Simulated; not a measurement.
## CmP in the rocksalt structure

Method: PBE with spin–orbit coupling; two-component spinors; PAW, 420 eV, 10×10×10 k-mesh, Gaussian smearing of 0.05 eV; PAW files: the program's generated set soft_2.

```
Cm P
1.0
     0.00000    2.87667    2.87667
     2.87667    0.00000    2.87667
     2.87667    2.87667    0.00000
Cm P
1 1
Direct
  0.50000 0.50000 0.50000
  0.00000 0.00000 0.00000
```

The cell was built from a prototype; rock salt is the usual structure of such lanthanide and actinide compounds.

Starting moments: Cm 7.0 μB on each such atom, all parallel. Spin axis [100] (Cartesian).

The run ends ferromagnetic, with site spin moments Cm 5.81 μB.

The pressure at this geometry is -1.8 GPa.

Q: Which orbitals carry the states at the Fermi level, and how many states are there?

A: Within 0.1 eV of it: Cm 6d 45 %, P 3p 32 %, Cm 5f 22 % (shares among the projected shells). The Fermi level sits on a steep edge: the density of states is 0.1, 0.3 and 0.5 states/eV per cell at −0.1, 0 and +0.1 eV.

Density of states (tetrahedra, averaged over 0.4 eV; states/eV per cell of 2 atoms; energy in eV from the Fermi level; projections on Löwdin-orthogonalised atomic orbitals, summed over sites):

```
    E  total  Cm 5f j=7/2  Cm 5f j=5/2  P 3p  Cm 6d  Cm 7s
-4.85    0.1          0.0          0.0   0.0    0.0    0.0
-4.45    0.4          0.0          0.0   0.2    0.1    0.1
-4.05    1.1          0.0          0.1   0.5    0.3    0.1
-3.65    1.7          0.1          0.3   0.8    0.3    0.2
-3.25    3.6          0.4          2.0   0.8    0.2    0.1
-2.85    6.4          1.3          3.8   0.8    0.3    0.1
-2.45    5.8          2.0          2.1   1.1    0.5    0.0
-2.05    5.9          2.1          0.9   1.8    0.9    0.0
-1.65    4.6          1.6          0.3   1.7    0.9    0.0
-1.25    1.8          0.4          0.1   0.8    0.5    0.0
-0.85    0.6          0.1          0.1   0.2    0.2    0.0
-0.45    0.4          0.0          0.0   0.2    0.1    0.0
-0.05    0.3          0.0          0.0   0.1    0.1    0.0
 0.35    0.9          0.2          0.2   0.1    0.4    0.0
 0.75    4.3          1.6          2.0   0.1    0.5    0.0
 1.15    5.4          3.0          1.7   0.1    0.5    0.0
 1.55    5.3          3.8          0.8   0.1    0.5    0.0
 1.95    3.2          2.2          0.2   0.1    0.6    0.0
 2.35    1.2          0.3          0.1   0.1    0.6    0.0
```

Formal charges Cm³⁺, P³⁻ leave Cm³⁺ with an open 5f⁷ shell. The run still finds no gap: within 0.1 eV of the Fermi level the projected states are 45 % Cm 6d, 32 % P 3p, 22 % Cm 5f.

Of the 7.11 f electrons on Cm, 3.90 have j = 5/2 and 3.21 have j = 7/2, a share of 55 % in j = 5/2. Without spin–orbit coupling the share would be 6/14 = 43 %, in the jj limit 84 %, so the shell stands 29 % of the way to jj coupling; exchange, which aligns spins across both levels, holds it back.

Hund's first rule gives Cm³⁺ with 7 f electrons 7 unpaired spins, a spin moment of 7 μB; the run has 5.81 μB on Cm (Gaussian weights of 0.5 Å) and 7.11 f electrons on orthogonalised orbitals. The shortfall comes from mixing of f with neighbours' states, from spin–orbit coupling, which mixes the spin channels, and from the narrow weights.

Without a U the 5f levels of Cm lie too near the Fermi level, so their share of the states there, and what hangs on it, is overstated. Site moments are of spin, integrated over Gaussian weights of 0.5 Å, which gives about a tenth less on f atoms than spheres do.

A lower state of the open shells can't be excluded.

On the Cm 5f shell the spin moment is 6.42 μB and the orbital moment 0.19 μB, parallel to it, 6.61 μB net (projected on atomic orbitals, along the moments' axis).

Cost: of two timed runs behind this (inputs of 2 atoms), the shorter took 28 s of wall time and the longer 1.7 min, on 2 threads (processor not recorded). Among them: PBE single point with spin-orbit coupling, 1.7 min. Launch command: `dft run input.yaml --threads 2 --pin off --max-ram 2662MiB --backend cpu --events-out ev --progress --plain --runs-dir out`. The program was a development build.
